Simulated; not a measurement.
Molecular dynamics on a 2×2×2 supercell (24 atoms) of SiS2 (fluorite), relaxed with r2SCAN. Forces come from PBE in a PAW code: a Nosé-Hoover thermostat at fixed volume, 1300 K, steps of 3 fs. Computed, non-magnetic; the trajectory is short and the cell small, so nothing here is a converged average. The structure comes from a prototype and may be hypothetical.

```yaml
crystal:
  lattice:
    - [0.0, 5.8939325346, 5.8939325346]
    - [5.8939325346, 0.0, 5.8939325346]
    - [5.8939325346, 5.8939325346, 0.0]
  atoms:
    - { symbol: Si, position: [0.0, 0.0, 0.0] }
    - { symbol: S, position: [0.125, 0.125, 0.125] }
    - { symbol: S, position: [0.375, 0.375, 0.375] }
    - { symbol: Si, position: [0.0, 0.0, 0.5] }
    - { symbol: S, position: [0.125, 0.125, 0.625] }
    - { symbol: S, position: [0.375, 0.375, 0.875] }
    - { symbol: Si, position: [0.0, 0.5, 0.0] }
    - { symbol: S, position: [0.125, 0.625, 0.125] }
    - { symbol: S, position: [0.375, 0.875, 0.375] }
    - { symbol: Si, position: [0.0, 0.5, 0.5] }
    - { symbol: S, position: [0.125, 0.625, 0.625] }
    - { symbol: S, position: [0.375, 0.875, 0.875] }
    - { symbol: Si, position: [0.5, 0.0, 0.0] }
    - { symbol: S, position: [0.625, 0.125, 0.125] }
    - { symbol: S, position: [0.875, 0.375, 0.375] }
    - { symbol: Si, position: [0.5, 0.0, 0.5] }
    - { symbol: S, position: [0.625, 0.125, 0.625] }
    - { symbol: S, position: [0.875, 0.375, 0.875] }
    - { symbol: Si, position: [0.5, 0.5, 0.0] }
    - { symbol: S, position: [0.625, 0.625, 0.125] }
    - { symbol: S, position: [0.875, 0.875, 0.375] }
    - { symbol: Si, position: [0.5, 0.5, 0.5] }
    - { symbol: S, position: [0.625, 0.625, 0.625] }
    - { symbol: S, position: [0.875, 0.875, 0.875] }
kpoints:
  mp_grid: { grid: [2, 2, 2] }
hamiltonian:
  xc: pbe
scf:
  occupations: { method: fermi_dirac, width: 0.112 }
md:
  ensemble: nvt_nose_hoover
  temperature: 1300
  timestep: 3.0
  n_steps: 20
  initial_velocities: maxwell_boltzmann
  seed: 5008
```

Command: `dft run input.yaml --threads 4 --pin off --max-ram 3686MiB --backend cpu --events-out ev --progress --plain --runs-dir out`. It took 60 s on 4 threads of Arm Neoverse V2 (shared host); peak host memory 1.3 GiB.

```tsv
step	t (fs)	T (K)	free energy F from step 0 (meV/atom)	kinetic energy (meV/atom)	largest force (eV/Å)
0	0	1300	0.0	161.0	0.00
1	3	1306	-0.8	161.8	0.24
2	6	1321	-2.7	163.7	0.45
3	9	1339	-5.1	165.9	0.68
4	12	1354	-6.9	167.7	1.10
5	15	1360	-7.8	168.5	1.62
6	18	1359	-7.6	168.3	2.18
7	21	1355	-7.2	167.8	2.70
8	24	1356	-7.4	168.0	3.09
9	27	1373	-9.5	170.1	3.27
10	30	1413	-14.5	175.1	3.19
11	33	1481	-23.1	183.5	2.88
12	36	1576	-35.1	195.2	2.63
13	39	1689	-49.6	209.3	2.63
14	42	1809	-65.0	224.1	2.57
15	45	1919	-79.4	237.7	2.48
16	48	2001	-90.6	247.9	2.35
17	51	2045	-97.3	253.4	3.09
18	54	2055	-99.8	254.5	3.82
19	57	2054	-101.2	254.5	4.26
20	60	2081	-106.3	257.7	4.19
```

The temperature goes from 1300 K to 2081 K in 60 fs. The free energy ends below that of the starting lattice, which is therefore no minimum: the cell is distorting and heats up. By the last step the atoms have moved 0.56 Å in the root mean square, the drift of the whole cell taken out, 0.87 Å at most.

Positions (Å) and forces (eV/Å) at step 20:
```
Si  -0.303   0.091  -0.167    -2.029  -1.748   1.752
S    2.028   1.998   1.282    -1.907  -1.727   1.922
S    4.139   4.876   4.665    -0.302  -0.244  -0.536
Si   3.168   2.954   0.007    -1.274   3.585  -0.292
S    4.535   3.999   1.111     0.784   1.129   0.167
S    7.319   7.060   3.894    -1.847   0.896   1.682
Si   2.752   0.033   2.898     1.062  -1.551  -2.360
S    4.370   2.241   4.834     0.710  -0.809  -1.172
S    7.147   4.415   7.095     1.184   0.709   0.419
Si   5.609   2.915   2.715     0.576  -0.629   0.373
S    7.060   4.679   4.417     0.686  -0.314  -0.650
S   10.853   6.895   7.533     0.184  -0.151   0.627
Si   0.342   3.249   2.812     0.055  -0.784  -0.536
S    1.663   4.185   4.211    -0.161  -1.147  -0.057
S    4.749   6.788   7.845     0.106  -0.202  -0.610
Si   2.926   6.193   3.432    -0.799   0.212  -0.125
S    4.014   7.601   4.709     2.762  -1.085  -2.956
S    7.478  10.548   7.014     0.629   0.703   0.868
Si   3.020   2.735   6.371     0.446   2.432  -0.953
S    4.434   3.903   7.401    -0.451   0.569   1.302
S    6.761   6.893  10.320     2.589   2.212  -2.431
Si   5.634   5.463   6.119    -0.640   0.333   0.283
S    7.921   7.315   7.432    -2.435  -1.550   1.540
S   10.206  10.858  10.003     0.069  -0.838   1.743
```
